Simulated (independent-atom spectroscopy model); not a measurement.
X-ray reflectivity of MoSe₂ / SrTiO₃

Simulated: specular X-ray reflectivity by Parratt recursion with Névot-Croce roughness and Henke factors; no beam divergence or background; θ is the grazing angle of incidence, not 2θ. Photon energy 8047.8 eV; layers from the top.

| layer | density (g/cm³) | thickness (nm) | roughness of its top (nm) |
| --- | --- | --- | --- |
| MoSe₂ | 6.7 | 16 | 0.49 |
| SrTiO₃ | 5.12 | substrate | 0.9 |

(θ (°), log₁₀ R): (0.100, -0.01), (0.150, -0.02), (0.200, -0.03), (0.250, -0.04), (0.300, -0.08), (0.350, -0.31), (0.400, -0.91), (0.450, -1.52), (0.500, -1.55), (0.550, -1.71), (0.600, -2.06), (0.650, -2.38), (0.700, -2.42), (0.750, -2.45), (0.800, -2.60), (0.850, -2.86), (0.900, -3.06), (0.950, -3.09), (1.000, -3.11), (1.050, -3.22), (1.100, -3.42), (1.150, -3.59), (1.200, -3.65), (1.250, -3.67), (1.300, -3.75), (1.350, -3.90), (1.400, -4.05), (1.450, -4.13), (1.500, -4.17), (1.550, -4.24), (1.600, -4.34), (1.650, -4.47), (1.700, -4.57), (1.750, -4.64), (1.800, -4.70), (1.850, -4.79), (1.900, -4.89), (1.950, -5.00), (2.000, -5.08), (2.050, -5.14), (2.100, -5.22), (2.150, -5.32), (2.200, -5.42), (2.250, -5.50), (2.300, -5.58), (2.350, -5.66), (2.400, -5.75), (2.450, -5.85), (2.500, -5.94), (2.550, -6.02)

The reflectivity stays below one half from 0.35° on. Away from its ends the grid shows no minima deeper than 0.02 in log₁₀ R, and log₁₀ R is -6.0 at 2.55°.
